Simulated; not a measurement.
**Fields on a plane of Ti3InN (anti-perovskite)**

```
Ti3InN
1.0
    4.14973     0.00000     0.00000
    0.00000     4.14973     0.00000
    0.00000     0.00000     4.14973
Ti In N
3 1 1
Cartesian
  0.00000   2.07487   2.07487
  2.07487   0.00000   2.07487
  2.07487   2.07487   0.00000
  0.00000   0.00000   0.00000
  2.07487   2.07487   2.07487
```

The slice is a {100} plane (indices of the conventional cell) through the point (0.500, 0.500, 0.500) (fractional), spanned by u = [100] and v = [010] in vectors of this cell: u (4.15 Å) and v (4.15 Å, at 90° to u). It covers one period; positions are fractions (u, v).

Atoms on it: Ti at (0.50, 0.00); Ti at (0.00, 0.50); N at (0.00, 0.00).

Level of theory: PBEsol (plane waves to 420 eV, PAW, scalar-relativistic). k mesh 11×11×11. Near the nuclei the fields are pseudised (PAW); where an atom keeps semicore shells as valence, they peak there. At this level Ti3InN is a metal, with about 0.94 states/eV per atom at the Fermi level. This structure of Ti3InN comes from the Materials Project and wasn't matched to a measured cell, so whether it has been observed is unchecked. Ti3InN is run without spin polarisation. Ti3InN was relaxed with its symmetry unable to fall.

```
v \ u  0.00  0.12  0.25  0.38  0.50  0.62  0.75  0.88
-----  ----  ----  ----  ----  ----  ----  ----  ----
0.92    0.5   0.2  -0.4   0.5   0.9   0.5  -0.4   0.2
0.83    0.1  -0.2  -0.5  -0.1   0.3  -0.1  -0.5  -0.2
0.75   -0.3  -0.4  -0.7  -0.7  -0.5  -0.7  -0.7  -0.4
0.67    0.3  -0.1  -0.7  -0.8  -0.8  -0.8  -0.7  -0.1
0.58    0.9   0.5  -0.6  -0.8  -0.8  -0.8  -0.6   0.5
0.50    1.0   0.7  -0.5  -0.8  -0.9  -0.8  -0.5   0.7
0.42    0.9   0.5  -0.6  -0.8  -0.8  -0.8  -0.6   0.5
0.33    0.3  -0.1  -0.7  -0.8  -0.8  -0.8  -0.7  -0.1
0.25   -0.3  -0.4  -0.7  -0.7  -0.5  -0.7  -0.7  -0.4
0.17    0.1  -0.2  -0.5  -0.1   0.3  -0.1  -0.5  -0.2
0.08    0.5   0.2  -0.4   0.5   0.9   0.5  -0.4   0.2
0.00    0.5   0.3  -0.3   0.7   1.0   0.7  -0.3   0.3
```

Values: log₁₀ of the valence density in e/Å³. The scale is logarithmic, as a density can span decades between atoms and voids.

```
|xxxxxx0xxxxxxxxxxx0xxxxx|
|xxxxx100xxxxxxxxx001xxxx|
|xxxxx310xxxxxxxxx013xxxx|
|xxxx44300xxxxxxx00344xxx|
|xx134542000xxx000245431x|
|000134442100000124443100|
|xx000244443323344442000x|
|xxxx00245666666654200xxx|
|xxxxx014677888776410xxxx|
|xxxxx003678999876300xxxx|
|xxxxxx0368999998630xxxxx|
|xxxxxx0268999998620xxxxx|
|xxxxxx0368999998630xxxxx|
|xxxxx003678999876300xxxx|
|xxxxx014677888776410xxxx|
|xxxx00245666666654200xxx|
|xx000244443323344442000x|
|000134442100000124443100|
|xx134542000xxx000245431x|
|xxxx44300xxxxxxx00344xxx|
|xxxxx310xxxxxxxxx013xxxx|
|xxxxx100xxxxxxxxx001xxxx|
|xxxxxx0xxxxxxxxxxx0xxxxx|
|xxxxxx0xxxxxxxxxxx0xxxxx|
```
Scale: ten equal steps from 3.00 (start of '0') to 11.23 (end of '9'), in the order '0123456789'. Values: electrostatic potential energy of an electron, from the cell's mean, in eV. The map has 24 points along u (one character each, u = 0 at the left) and 24 along v (v = 0 in the bottom row). Points within 0.9 Å of a nucleus are blanked (x), as the pseudised field means little there. Values under 3 eV are set to 3. The zero, the cell's mean, hangs on the PAW cores.

- Density on the Ti–N line (2.07 Å) at its midpoint: 0.54 e/Å³
- ELF at that point: 0.17
